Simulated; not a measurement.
Here is the system:

VAg3O4:
```yaml
crystal:
  lattice:
    - [-2.46271, 2.46271, 4.85896]
    - [2.46271, -2.46271, 4.85896]
    - [2.46271, 2.46271, -4.85896]
  atoms:
    - { symbol: V, position: [0.00000, 0.00000, 0.00000] }
    - { symbol: Ag, position: [0.75000, 0.25000, 0.50000] }
    - { symbol: Ag, position: [0.25000, 0.75000, 0.50000] }
    - { symbol: Ag, position: [0.50000, 0.50000, 0.00000] }
    - { symbol: O, position: [0.69490, 0.10048, 0.00000] }
    - { symbol: O, position: [0.89952, 0.89952, 0.59442] }
    - { symbol: O, position: [0.10048, 0.69490, 0.00000] }
    - { symbol: O, position: [0.30510, 0.30510, 0.40558] }
```

This is the PBEsol-relaxed structure.

All from DFT-PBEsol with PAW potentials, unless another level is named.

Predict the Bader charges.

V +2.10, Ag +0.65, O -1.01 e.

What about the electronic dielectric constant ε∞ (DFPT)?

5.93 (xx = yy), 6.22 (zz).

Predict the Born charges (a third of the trace).

V +4.35, Ag +1.23 to +1.26, O -2.02 e.

Space group I-42m. The first step of the workflow began from a Materials Project structure, measured or hypothetical; the Crystallography Open Database files this formula in space group No. 121, but the cells were not matched. Its standing as an ambient phase is unchecked. Symmetry was held in the PBEsol relaxation; whether a distortion lowers the energy is not shown. The run is not spin-polarised. No Hubbard U is applied. Spin–orbit coupling is left out wherever it is not named.

Potentials: the later of the program's two PAW sets.
